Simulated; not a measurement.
input.yaml

```yaml
crystal:
  lattice:
    - [4.414035, 0.0, 0.0]
    - [0.0, 3.120437, 0.0]
    - [0.0, 0.0, 4.414186]
  atoms:
    - { symbol: Mg, position: [0.75, 0.6201754754, 0.76575] }
    - { symbol: Mg, position: [0.25, 0.5, 0.23425] }
    - { symbol: Ir, position: [0.25, 0.0, 0.732282] }
    - { symbol: Ir, position: [0.75, 0.0, 0.267718] }
basis:
  ecutwfc: 420
kpoints:
  mp_grid: { grid: [8, 12, 8] }
hamiltonian:
  xc: pbe
scf:
  occupations: { method: gaussian, width: 0.1 }
output:
  forces: true
  stress: true
  eigenvalues: true
```

Launched with
```bash
dft run input.yaml --threads 1 --pin off --max-ram 1331MiB --backend cpu --events-out ev --progress --plain --runs-dir out
```

Level of theory: DFT PBE, scalar-relativistic, plane waves, PAW.

Abridged output (iterations and final results):

```
SCF iter   1: F=—  HF=-27718.724041 eV  |F-HF|=—  |Δ(HF+E_count)|=         —  Δρ=4.15e-3  dr2=3.63e-3  ethr=1.77e-3  ⟨swp⟩=5.1  Hψ=28960  notcnv=0  defer=60
SCF iter   2: F=—  HF=-27718.727349 eV  |F-HF|=—  |Δ(HF+E_count)|=   3.31e-3  Δρ=2.31e-3  dr2=1.23e-3  ethr=6.72e-6  ⟨swp⟩=2.0  Hψ=12645  notcnv=0  defer=64
SCF iter   3: F=—  HF=-27718.727350 eV  |F-HF|=—  |Δ(HF+E_count)|=   1.16e-6  Δρ=3.21e-4  dr2=1.08e-4  ethr=2.27e-6  ⟨swp⟩=1.0  Hψ=7932  notcnv=0  defer=64
SCF iter   4: F=—  HF=-27718.727329 eV  |F-HF|=—  |Δ(HF+E_count)|=   2.06e-5  Δρ=1.63e-4  dr2=2.46e-5  ethr=2.00e-7  ⟨swp⟩=2.4  Hψ=12590  notcnv=0  defer=64
SCF iter   5: F=—  HF=-27718.727318 eV  |F-HF|=—  |Δ(HF+E_count)|=   1.13e-5  Δρ=3.47e-5  dr2=8.13e-7  ethr=4.55e-8  ⟨swp⟩=2.0  Hψ=10522  notcnv=0  defer=64
SCF iter   6: F=-27718.727318 eV  HF=-27718.727318 eV  |F-HF|=4.75e-8  |Δ(HF+E_count)|=   2.34e-7  Δρ=1.18e-5  dr2=9.30e-8  ethr=1.85e-10  ⟨swp⟩=7.3  Hψ=33342  notcnv=0
SCF 1 converged in 6 iterations: F = -27718.727318 eV  dr2 = 9.30e-8
SCF converged after 6 iterations
Free energy (F): -27718.727318 eV
Harris-Foulkes:  -27718.727318 eV  (|F-HF|=4.75e-8)
Internal energy: -27718.710642 eV  (E = F + TS)
E sigma→0 (E₀):  -27718.718980 eV
Entropy (-TS):   -0.016676 eV (-4.169 meV/atom)
Fermi energy:    15.105867 eV
--- Per-component energies (eV) ---
  E_band       = -953.638866
  E_kinetic    = 1404.118637
  E_local      = -5512.708250  (includes V_loc(G=0)·N_el)
  E_nonlocal   = 338.901119
  E_hartree    = 2004.833533
  E_xc         = -595.516220
  E_vxc        = -676.961285  (∫ρ·V_xc dr)
  E_paw        = -19030.435975  (= ΣΔE_a)
  E_vpaw       = -516.660600  (= ΣTr[D̂ρ^β])
  E_aug_tail   = 0.000121  (compensation charges beyond the density's cutoff)
  E_ewald      = -6327.903606
  E_smearing   = -0.016676  (= −TS)
--- Forces (eV/Å), atoms counted from 1 ---
  atom   1  Mg     0.00000000    -2.39230897     0.09101870
  atom   2  Mg     0.00000000    -0.00622780    -0.01981130
  atom   3  Ir     0.00000000     1.19544803    -0.04538074
  atom   4  Ir     0.00000000     1.20318527    -0.02581432
--- Stress (GPa, compression-positive) ---
        4.645594       0.000000       0.000000
        0.000000       0.045586      -0.687551
        0.000000      -0.687551       4.715962
  P = ⅓ Tr σ = 3.1357 GPa (31.357 kbar)
--- Band table (eV; the first three rows and the last of 250) ---
  k-point 0: bands = ["-75.7354", "-75.7287", "-58.7306", "-58.6986", "-32.7166", "-32.7108", "-32.6205", "-32.6193", "-32.6098", "-32.5925", "-25.4909", "-25.4905", "-25.4756", "-25.4529", "-25.4510", "-25.4491", "7.0353", "10.7958", "11.7218", "11.7785", "11.9008", "13.9531", "13.9696", "14.8298", "15.0864", "15.1055", "15.5425", "15.7530", "16.1846", "18.4819", "22.5874", "23.0599", "23.1118"]
  k-point 1: bands = ["-75.7352", "-75.7289", "-58.7306", "-58.6986", "-32.7137", "-32.7074", "-32.6233", "-32.6223", "-32.6094", "-32.5931", "-25.4908", "-25.4907", "-25.4757", "-25.4536", "-25.4513", "-25.4494", "7.1817", "10.8634", "11.7657", "11.7900", "11.8430", "13.9851", "13.9885", "14.6151", "14.9004", "15.0164", "15.0945", "15.2961", "16.8523", "19.0436", "22.5259", "22.7523", "22.9913"]
  k-point 2: bands = ["-75.7347", "-75.7294", "-58.7306", "-58.6986", "-32.7056", "-32.6982", "-32.6313", "-32.6304", "-32.6080", "-32.5947", "-25.4916", "-25.4900", "-25.4760", "-25.4558", "-25.4521", "-25.4497", "7.6116", "10.8060", "11.6309", "11.9606", "11.9939", "13.9192", "13.9969", "14.1444", "14.2313", "14.6921", "14.8441", "14.9540", "17.7955", "19.8782", "21.9131", "21.9306", "23.6240"]
  k-point 249: bands = ["-75.7296", "-75.7287", "-58.7291", "-58.6973", "-32.7144", "-32.7126", "-32.6969", "-32.6957", "-32.6023", "-32.6014", "-25.4969", "-25.4904", "-25.4902", "-25.4704", "-25.4519", "-25.4517", "10.8290", "10.8421", "11.7460", "11.7490", "13.8818", "13.8864", "13.9422", "13.9469", "15.4125", "15.5567", "15.6147", "15.6155", "16.2791", "16.2910", "18.6111", "18.6124", "23.1390"]
```

Self-consistency was reached.

Spin–orbit coupling is left out, which can shift energies with elements as heavy as these.

Timing: the PBE single point behind this (4 atoms in its input) took 16 s on one thread (processor not recorded). The program was a development build.
